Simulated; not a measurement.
SrTiO$_{3}$ in space group I4/mcm (No. 140; Sr on 4b, Ti on 4c, O on 8h, O on 4a) at seven volumes, plane-wave PAW LDA, shape and atoms relaxed at each. One row is withheld.

| V (Å³/atom) | P (GPa) | gap on the k-mesh (eV) |
|---|---|---|
| 10.391 | 22.71 | 2.29 |
| 10.734 | 13.90 | 2.19 |
| 11.076 | ? | ? |
| 11.419 | -0.01 | 2.00 |
| 11.761 | -5.49 | 1.91 |
| 12.104 | -10.18 | 1.83 |
| 12.446 | -14.18 | 1.75 |

### Question
Fit the shown pressures and predict the withheld one.

### Answer
Third-order Birch–Murnaghan: P = (3/2)B₀(x^(7/2) − x^(5/2))[1 + (3/4)(B′ − 4)(x − 1)] with x = (V₀/V)^(2/3). Least squares on the six rows gives V₀ = 11.418 Å³/atom, B₀ = 197.3 GPa, B′ = 4.22. At V = 11.076, x = 1.0205 and P = 6.40 GPa. The run itself gave 6.40 GPa.

### Question
Do the same for the gap.

### Answer
A parabola in y = ln(V/V₀) gives E_g = 2.00 + (-3.0)y + (1)y² eV; at y = -0.0304 that is 2.09 eV. The run gave 2.09 eV.

The first step of the workflow began from a Materials Project structure, measured or hypothetical; the Crystallography Open Database files this formula in space group No. 140, but the cells were not matched. It is not the phase usual at ambient conditions (space group No. 221). Symmetry was held in the LDA relaxation; whether a distortion lowers the energy is not shown. No spin polarisation was allowed. Scalar-relativistic: spin–orbit coupling is off unless named, which matters more the heavier the elements.

Potentials: the later of the program's two PAW sets.
